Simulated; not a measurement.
LiTaO3:
```
LiTaO3
1.0
    3.91965     0.00000     0.00000
    0.00000     3.91965     0.00000
    0.00000     0.00000     3.99915
Ta Li O
1 1 3
Direct
  0.50000   0.50000   0.40862
  0.00000   0.00000   0.15064
  0.50000   0.50000   0.86650
  0.50000   0.00000   0.34012
  0.00000   0.50000   0.34012
```

x, y and z are the axes in which the lattice vectors are written.

Problem. Give the high-frequency dielectric tensor and the Born effective charge tensors of the independent atoms from DFPT, plane-wave PAW PBEsol.

Solution. 
ε∞:
```
4.55  0.00  0.00
0.00  4.55  0.00
0.00  0.00  4.36
```
Z* of atom 1 (Ta), rows: field, columns: displacement, in e:
```
7.59  0.00  0.00
0.00  7.59  0.00
0.00  0.00  6.82
```
Z* of atom 2 (Li), rows: field, columns: displacement, in e:
```
1.11  0.00  0.00
0.00  1.11  0.00
0.00  0.00  1.02
```
Z* of atom 3 (O), rows: field, columns: displacement, in e:
```
-1.27   0.00   0.00
 0.00  -1.27   0.00
 0.00   0.00  -5.28
```
Z* of atom 4 (O), rows: field, columns: displacement, in e:
```
-1.65   0.00   0.00
 0.00  -5.77   0.00
 0.00   0.00  -1.28
```

Space group P4mm. The start of the workflow was typed in or built on a structure type; neither database checked (COD, Materials Project) lists it. It is not the phase usual at ambient conditions (space group No. 161). The PBEsol relaxation kept the symmetry of its start; of distortions, only those at the zone centre were tested. The run is not spin-polarised. Spin–orbit coupling is left out wherever it is not named.

Potentials: the earlier of the program's two PAW sets. The files were generated under PBE; for other functionals the program regenerates the frozen cores, and for LDA and PBEsol the local potential too.
